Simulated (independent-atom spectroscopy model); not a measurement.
# K₃EuV₂O₈: electron backscattering and penetration

Material: K₃EuV₂O₈, density 3.551 g/cm³ (from a DFT-relaxed cell). Monte Carlo simulation with 6000 electron tracks, free-atom Dirac elastic cross sections and the Joy-Luo stopping power; no straggling, secondaries or channelling.

Beam tilt 0° from the normal.

| beam (keV) | backscatter coefficient | mean exit energy / beam energy | depth holding 99 % of tracks (nm) | median deposition depth (nm) | radius holding 90 % of exits (nm) |
| --- | --- | --- | --- | --- | --- |
| 2 | 0.25 | 0.68 | 66 | 21 | 32 |
| 7 | 0.25 | 0.67 | 460 | 150 | 250 |
| 20 | 0.27 | 0.68 | 2500 | 830 | 1500 |

Run: 1.1 s of CPU time on 1 thread of Intel(R) Xeon(R) Processor @ 2.60GHz (shared host), peak memory 0.87 GiB.
